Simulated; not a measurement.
An input:

Input:
```yaml
crystal:
  lattice:
    - [4.3794194126, 0.0, 0.0]
    - [-2.1897097063, 3.7926884651, 0.0]
    - [0.0, 0.0, 5.5389679261]
  atoms:
    - { symbol: Bi, position: [0.3333333333, 0.6666666667, 0.25] }
    - { symbol: Bi, position: [0.6666666667, 0.3333333333, 0.75] }
    - { symbol: Pt, position: [0.0, 0.0, 0.5] }
    - { symbol: Pt, position: [0.0, 0.0, 0.0] }
kpoints:
  mp_grid: { grid: [11, 11, 8] }
  band_path:
    path:
      - [[0.0, 0.0, 0.0], [0.5, 0.0, 0.0], [0.3333333333, 0.3333333333, 0.0], [0.0, 0.0, 0.0], [0.0, 0.0, 0.5], [0.5, 0.0, 0.5], [0.3333333333, 0.3333333333, 0.5], [0.0, 0.0, 0.5]]  # Γ-M-K-Γ-A-L-H-A
      - [[0.5, 0.0, 0.5], [0.5, 0.0, 0.0]]  # L-M
      - [[0.3333333333, 0.3333333333, 0.5], [0.3333333333, 0.3333333333, 0.0]]  # H-K
    npoints: 12
hamiltonian:
  xc: r2scan
  pseudopotentials: { kind: paw }
scf:
  n_extra_bands: 8
  convergence: { dr2_threshold: 0.0000000001 }
  occupations: { method: gaussian, width: 0.1 }
checkpoint: { write: metal.run }
output:
  forces: true
  stress: true
  eigenvalues: true
  cutoff_correction: 700 eV
  dos:
    e_range: [-15.0, 12.0]
    de: 0.05
    nscf_kmesh: { grid: [16, 16, 11] }
    projected: { site_lists: { cell: [Bi, Pt] } }
```

**Question.** How many symmetry operations and irreducible k-points will the run report?

**Answer.** 24 operations, 80 of 968 k-points.

**Question.** With a cutoff of 500 eV, how many plane waves at Γ?

**Answer.** 2283.

It took very roughly 100 core-seconds on shared server cores.

Space group P6_3/mmc (NiAs type). The workflow started from a Materials Project entry (that database holds measured and hypothetical structures alike); the Crystallography Open Database files this formula in space group No. 194, but the cells were not matched. Whether it is the stable phase at ambient conditions was not checked. The r²SCAN relaxation kept the symmetry of its start; its stability against distortions is not shown here. No spin polarisation was allowed. Scalar-relativistic: spin–orbit coupling is off unless named, which matters more the heavier the elements.

Potentials: the later of the program's two PAW sets.

The program is a plane-wave DFT code.
